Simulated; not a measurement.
Sc₂Si₂O₇:
```xyz
11
Lattice="3.2396 4.2445 0.0000 -3.2396 4.2445 0.0000 -1.0293 0.0000 4.5811" Properties=species:S:1:pos:R:3 pbc="T T T"
Sc     0.0000     5.8612     0.0000
Sc     0.0000     2.6277     0.0000
Si    -2.1938     4.2445     1.8659
Si     1.1645     4.2445     2.7153
O      0.8965     2.8962     3.6105
O     -1.9258     5.5927     0.9706
O     -1.9258     2.8962     0.9706
O      0.8965     5.5927     3.6105
O     -0.5146     0.0000     2.2906
O      0.3812     4.2445     1.2762
O     -1.4105     4.2445     3.3049
```

Relaxed with PBEsol.

**Question.** Give the optical modes at the zone centre with their infrared activity from DFPT, the unnamed program at the PBEsol level (PAW).

**Answer.** Transverse frequencies, without the LO–TO term; a row sums one degenerate level.

| ω (cm⁻¹) | degeneracy | IR ((D/Å)²/amu) | activity | symmetry |
|---|---|---|---|---|
| 136 | 1 | 0.55 | IR | Au |
| 156 | 1 | 0.88 | IR | Bu |
| 179 | 1 | 0.00 | IR-inactive | Bg |
| 193 | 1 | 0.00 | IR-inactive | Bg |
| 239 | 1 | 1.60 | IR | Au |
| 242 | 1 | 0.00 | IR-inactive | Ag |
| 260 | 1 | 9.72 | IR | Bu |
| 269 | 1 | 0.00 | IR-inactive | Bg |
| 305 | 1 | 26.25 | IR | Bu |
| 332 | 1 | 0.00 | IR-inactive | Ag |
| 348 | 1 | 11.86 | IR | Bu |
| 361 | 1 | 30.06 | IR | Au |
| 370 | 1 | 0.00 | IR-inactive | Ag |
| 381 | 1 | 0.00 | IR-inactive | Bg |
| 417 | 1 | 0.00 | IR-inactive | Bg |
| 433 | 1 | 0.00 | IR-inactive | Ag |
| 467 | 1 | 3.39 | IR | Au |
| 477 | 1 | 39.53 | IR | Bu |
| 484 | 1 | 0.41 | IR | Bu |
| 486 | 1 | 0.00 | IR-inactive | Ag |
| 524 | 1 | 0.00 | IR-inactive | Bg |
| 569 | 1 | 3.94 | IR | Au |
| 662 | 1 | 0.00 | IR-inactive | Ag |
| 819 | 1 | 8.96 | IR | Bu |
| 859 | 1 | 45.07 | IR | Au |
| 866 | 1 | 54.85 | IR | Bu |
| 904 | 1 | 0.00 | IR-inactive | Bg |
| 905 | 1 | 0.00 | IR-inactive | Ag |
| 914 | 1 | 0.00 | IR-inactive | Ag |
| 1128 | 1 | 24.66 | IR | Bu |

**Question.** How high does the top mode go among those that the LO–TO term moves?

**Answer.** 1189 cm⁻¹ for q along x, 1003 cm⁻¹ for q along y, 1143 cm⁻¹ for q along z.

Space group C2/m. The first step of the workflow began from a Materials Project structure, measured or hypothetical; the Crystallography Open Database files this formula in space group No. 12, but the cells were not matched. Whether it is the stable phase at ambient conditions was not checked. Symmetry was held in the PBEsol relaxation; whether a distortion lowers the energy is not shown. No spin polarisation was allowed.

Potentials: the later of the program's two PAW sets.
